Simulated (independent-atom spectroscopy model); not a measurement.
Simulated for a thin foil from relativistic binary-encounter-Bethe cross sections with tabulated yields, Coster-Kronig feeding and branching; no absorption or detector response. Only a fixed set of main lines is modelled (Kα, Kβ; from Sc Lℓ, Lη, Lα, Lβ1-4,6,15, Lγ1-3; from Gd Mα and Mβ, which are rough), and Siegbahn partners within 80 eV are merged at their weighted mean. Lines under 0.5 % are left out. Conditions: 300 keV beam, spectrum up to 40 keV.

Q: Which composition gives this spectrum?

```csv
energy (keV),relative intensity
1.487,100.0
1.554,1.3
4.993,1.6
5.633,40.6
6.196,2.7
6.206,18.0
6.317,4.0
6.587,6.8
7.183,3.1
7.482,1.6
39.522,2.3
```

In this model the signal per atom, relative to the largest, is 0.821 for the peak at 1.487, 1.00 for the peak at 5.633.

A. SmAl
B. SmAl₄
C. SmAl₃
D. Sm₃Al

A: C. Assignments: 1.487 Al Kα1,2, 1.554 Al Kβ1,3, 4.993 Sm Lℓ, 5.633 Sm Lα1,2, 6.196 Sm Lβ4, 6.206 Sm Lβ1, 6.317 Sm Lβ3, 6.587 Sm Lβ2,15, 7.183 Sm Lγ1, 7.482 Sm Lγ2,3, 39.522 Sm Kα2. Intensity over signal per atom gives Al 100.0/0.821 ≈ 120, Sm 40.6/1.00 ≈ 41, in the ratio 3 : 1.
